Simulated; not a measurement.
**Data sheet: Ti$_{2}$C (DFT)**

Ti2C:
```cif
data_C3Ti6
_chemical_formula_sum 'Ti6 C3'
_space_group_name_H-M_alt 'R-3m :H'
_space_group_IT_number 166
_space_group_name_Hall '-R 3 2"'
_cell_length_a 3.07830
_cell_length_b 3.07830
_cell_length_c 14.46424
_cell_angle_alpha 90.000
_cell_angle_beta 90.000
_cell_angle_gamma 120.000
loop_
_atom_site_label
_atom_site_type_symbol
_atom_site_symmetry_multiplicity
_atom_site_Wyckoff_symbol
_atom_site_fract_x
_atom_site_fract_y
_atom_site_fract_z
_atom_site_occupancy
Ti1 Ti 6 c 0.00000 0.00000 0.24516 1
C1 C 3 b 0.00000 0.00000 0.50000 1
```
(The calculation used a cell of 3 atoms; values per cell refer to that cell.)

Space group R-3m (No. 166); conventional cell a = 3.0783 Å, b = 3.0783 Å, c = 14.4642 Å, α = 90.00°, β = 90.00°, γ = 120.00°.

Method: r²SCAN in a plane-wave PAW code. Geometry: relaxed at this level of theory. Other levels are named where they apply.

Cell and energy:

```
Quantity                                                       Value
-----------------------------------------------------  -------------
Volume per atom                                             13.19 Å³
Density                                                   4.52 g/cm³
Formation energy from the elements (no fitted shifts)  -0.73 eV/atom
```

Electronic structure:

```
Property                                                                     Value
------------------------------------  --------------------------------------------
Electronic character                                             metallic (no gap)
Density of states at the Fermi level  0.70 states/eV per atom (mean over ±0.08 eV)
```

Mechanics:

```
Property                              Value
----------------------------------  -------
Bulk modulus (Birch–Murnaghan fit)  139 GPa
Pressure derivative B′                  4.6
```

Phonons:

```
Item                                           Result
-----------------------------  ----------------------
Highest zone-centre frequency                639 cm⁻¹
Zone-centre stability          no imaginary mode at Γ
```

Charges:

```
Item                         Value
-------------  -------------------
Bader charges  Ti +1.11, C -2.23 e
```

The first step of the workflow began from a Materials Project structure, measured or hypothetical; the Crystallography Open Database copy checked does not list it. Whether it is the stable phase at ambient conditions was not checked. The cell was relaxed with r²SCAN under the symmetry of its start. No spin polarisation was allowed. As this level gives no gap, phonon frequencies hold no LO–TO term and depend on the k-mesh and smearing (Fermi–Dirac, 0.1 eV here). The references are the lowest solids computed at this level, not always the standard phases.

Potentials: the later of the program's two PAW sets.
